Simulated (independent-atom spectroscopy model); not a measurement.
Angle-resolved photoemission from 0.37 nm GaAs on SiC

Calculated: angle-resolved photoelectron peak ratio of a uniform film on a substrate, with effective attenuation lengths from TPP-2M inelastic mean free paths (nominal band gaps) corrected for elastic scattering by the single-scattering albedo, Dirac-Hartree-Slater cross sections, magic-angle geometry in the dipole approximation. Angles are from the surface normal. Film GaAs (4.91 g/cm³) on SiC (3.21 g/cm³), photon energy 1253.6 eV, peaks As 3p3/2 (film) and C 1s (substrate).

Attenuation lengths: 2.06 nm for the film peak in the film, 1.83 nm for the substrate peak in the film and 1.93 nm in the substrate.

The ratio is R = R∞·[1 − exp(−d/(L_f cos θ))]/exp(−d/(L_s cos θ)), with L_f and L_s the first two lengths and R∞ = 1.098 the ratio of the bulk signals, which holds the third.

```
emission angle (°)  film/substrate ratio
                 0                 0.221
                10                 0.225
                20                 0.237
                30                 0.260
                40                 0.299
                45                 0.328
                50                 0.367
                55                 0.420
```
